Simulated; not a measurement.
BaHg and its competing phases

Computed with DFT PBE, scalar-relativistic, plane waves, PAW. All cells share a 420 eV cutoff and Γ-centred k meshes spaced at most about 0.3 Å⁻¹ (about 0.25 or finer for metals, 2π included). No spin polarisation.

The zero of energy is the elements' standard structures at the same level; no fitted shifts are applied. The references include crystalline Hg.

These are static total energies at zero pressure. Spin–orbit coupling, which can matter for Hg, is left out.

The competitors are the elements and 5 reference phases of this chemical system (from databases or known types: Ba2Hg, BaHg, BaHg2, BaHg3, BaHg6), relaxed at the same level; other known phases may be missing.

The candidate was reached from: random cell.

```
Ba Hg
1.0
     4.14767    0.00000    0.00000
    -2.07384    3.59199    0.00000
     0.00000    0.00000    6.88729
Ba Hg
1 1
Direct
  0.00000 0.00000 0.50000
  0.00000 0.00000 0.00000
```

Question: Where does it stand against these competitors?

Answer: Not the lowest form: another structure of the same formula lies lower. Its formation energy is 0.124 eV/atom. The lowest competing phase at this composition is this:

```tsv
phase	space group	source	share of atoms	ΔE_f (eV/atom)
BaHg	Pm-3m (No. 221)	Materials Project	1.0000	-0.552
```

The candidate lies 0.68 eV/atom above this phase. The candidate matches no cell in the subsets of the Crystallography Open Database and the Materials Project at hand. A phase this far over the hull is unlikely to be made. Shaken at random and relaxed again it fell by 0.67 eV/atom, so it probably isn't a firm minimum.
